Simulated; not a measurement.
**What DFT gives for CaHI**

```
Ca H I
1.0
     4.12177    0.08978    0.07022
     0.08978    4.00999    0.04309
     0.14399    0.08836    8.62733
Ca H I
2 2 2
Direct
  0.00560 0.48855 0.14241
  0.52766 0.99013 0.87063
  0.98369 0.96711 0.00003
  0.51601 0.49681 0.99867
  0.00617 0.50638 0.67803
  0.48121 0.02548 0.33651
```

Level: PBE, no spin polarisation; 420 eV; 5×5×2 (shifted by 0.5, 0, 0.5 steps) mesh; fermi-dirac occupations (width 0.144 eV); the program, fixed geometry.

Question: What is the formation energy?

Answer: -1.09 eV an atom against the elements' usual phases (free molecules for gases, crystals otherwise, with no correction for O₂ or N₂), so it is bound against them; other compounds may still compete. Relaxing would lower it.

Question: Describe some of the short contacts.

Answer: Ca–H at 2.22 Å: least valence density 0.20 e/Å³ and ELF 0.15 there, a closed-shell (ionic or weak) contact. I–Ca at 3.14 Å: least valence density 0.14 e/Å³ and ELF 0.11 there, a closed-shell (ionic or weak) contact. I–H at 3.37 Å: least valence density 0.07 e/Å³ and ELF 0.12 there, a closed-shell (ionic or weak) contact. Both are smooth PAW fields, read partly inside the augmentation spheres.

Question: Which element gives electrons and which takes them?

Answer: Bader charges in e: Ca +1.47, H -0.73, I -0.73. 

Question: What is the band gap?

Answer: The gap on the k mesh is 3.51 eV; the mesh may miss the band edges, so the true gap of this level can be smaller.

Question: Where is the largest force?

Answer: The largest is on Ca2: 0.56 eV/Å, components (-0.32, 0.15, -0.43). It makes 154° with the line to a nearest neighbour, H3 at 2.22 Å, pointing away from it.

Origin: a known structure type with other elements, at an estimated volume, so it need not be a known compound. Caveats: an odd or shifted mesh can miss the band edges, so this level's true gap may be smaller; no spin-orbit coupling, which can shift this gap by tenths of an eV.

The run behind this (6 atoms in its input) took 31 s (wall time) on one thread (processor not recorded). The program was a development build.
